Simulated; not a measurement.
A geometry of TiNi away from equilibrium: the start of the relaxation of a generated trial cell of TiNi in the HfNi-63 structure type. The numbers are results of PBEsol (plane waves to 420 eV, PAW, scalar-relativistic), not measurements. Γ-centred k-mesh 11×11×8 on the run's cell (coarser than for final values), Fermi–Dirac smearing 0.05 eV.

```xyz
4
Lattice="1.5457 -4.7474 0.0000 1.5457 4.7474 0.0000 0.0000 0.0000 3.8958" Properties=species:S:1:pos:R:3:forces:R:3 pbc="T T T" free_energy=-16559.256 pressure_GPa=-9.3
Ti     1.5457    -3.4277     2.9219    0.0000    0.1380    0.0000
Ti     1.5457     3.4277     0.9739    0.0000   -0.1380    0.0000
Ni     1.5457    -0.7999     2.9219    0.0000   -0.0602    0.0000
Ni     1.5457     0.7999     0.9739    0.0000    0.0602    0.0000
```

Positions in Å, forces in eV/Å, free energy of the cell in eV (comparable only within this code, potentials and settings). Largest force: 0.14 eV/Å, on Ti1, Ti2 (atoms numbered as listed); the geometry lies 0.04 eV/atom above the end of its relaxation.

Spin-polarised start, with parallel moments on Ni.

No spin polarisation in the result: the starting moments vanished. A magnetic state may lie lower.

The run could not lose the symmetry of its start: the end is stationary, and may be a saddle point rather than a minimum.

The end of the path is a generated cell of TiNi: the first start was made by placing the elements on the sites of a structure type, and the end was not matched to a known phase here, so it may be hypothetical. Known forms of TiNi include space group No. 221.
